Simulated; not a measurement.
HgO:
```xyz
8
Lattice="6.5815 0.0000 0.0000 0.0000 5.3861 0.0000 0.0000 0.0000 3.4769" Properties=species:S:1:pos:R:3 pbc="T T T"
Hg     4.0442     4.0396     2.6068
Hg     2.5373     1.3465     0.8701
Hg     5.8280     1.3465     0.8684
Hg     0.7534     4.0396     2.6085
O      5.6851     4.0396     0.2962
O      0.8964     1.3465     3.1807
O      4.1871     1.3465     2.0346
O      2.3943     4.0396     1.4423
```

Relaxed with LDA.

**Question.** Map the valence electron density (e/Å³), cut off at 5 on the plane through (0.614, 0.750, 0.750) spanned by u = [1, 0, 0] and v = [0, 0, 1] in lattice vectors, from plane-wave PAW LDA.

**Answer.** x is the fraction of u, y of v (the angle between them is 90°; rows are the nearest grid lines); atoms in the plane: Hg at (0.00, 0.00), Hg at (0.50, 0.00), O at (0.25, 0.34), O at (0.75, 0.67).
```
y \ x   0.000  0.0909  0.182  0.273  0.364  0.455  0.545  0.636  0.727  0.818  0.909   1.00
------  -----  ------  -----  -----  -----  -----  -----  -----  -----  -----  -----  -----
1.00     5.00    5.00  0.385  0.241   1.31   5.00   5.00   1.31  0.243  0.386   5.00   5.00
0.941    5.00    5.00  0.313  0.161   1.17   5.00   5.00   1.17  0.421  0.492   4.99   5.00
0.824    5.00    1.75  0.179  0.094  0.514   4.21   4.09  0.887   2.10   1.26   1.65   5.00
0.765    2.16   0.732  0.135  0.085  0.303   1.60   1.52  0.952   4.38   2.23  0.803   2.16
0.706   0.675   0.345  0.122  0.109  0.184  0.564  0.557   1.01   5.00   3.20  0.506  0.675
0.588   0.137   0.126  0.300  0.452  0.171  0.130  0.153  0.719   5.00   2.53  0.243  0.137
0.529   0.090   0.132  0.651   1.17  0.266  0.093  0.103  0.463   3.08   1.37  0.171  0.090
0.471   0.091   0.177   1.42   3.07  0.450  0.101  0.094  0.272   1.17  0.632  0.129  0.091
0.412   0.139   0.250   2.63   5.00  0.696  0.152  0.129  0.172  0.451  0.294  0.126  0.139
0.294   0.676   0.514   3.29   5.00  0.978  0.563  0.570  0.184  0.108  0.122  0.348  0.676
0.235    2.16   0.810   2.28   4.33  0.929   1.55   1.63  0.304  0.086  0.136  0.735   2.16
0.176    5.00    1.65   1.27   2.07  0.876   4.14   4.27  0.514  0.094  0.180   1.75   5.00
0.0588   5.00    4.99  0.492  0.419   1.17   5.00   5.00   1.17  0.160  0.315   5.00   5.00
0.000    5.00    5.00  0.385  0.241   1.31   5.00   5.00   1.31  0.243  0.386   5.00   5.00
```

The density is the valence pseudo-density with augmentation charge, so density and ELF within about 1 Å of a nucleus are not all-electron values.

Space group Pnma. The workflow started from a Materials Project entry (that database holds measured and hypothetical structures alike); the Crystallography Open Database files this formula in space group No. 62, but the cells were not matched. Its standing as an ambient phase is unchecked. The cell was relaxed with LDA under the symmetry of its start; its stability against distortions is not shown here. A crystal of weakly bound chains computed without a dispersion correction: the cell and the soft elastic constants depend strongly on that. Scalar-relativistic: spin–orbit coupling is off unless named, which matters more the heavier the elements.

Potentials: the later of the program's two PAW sets.
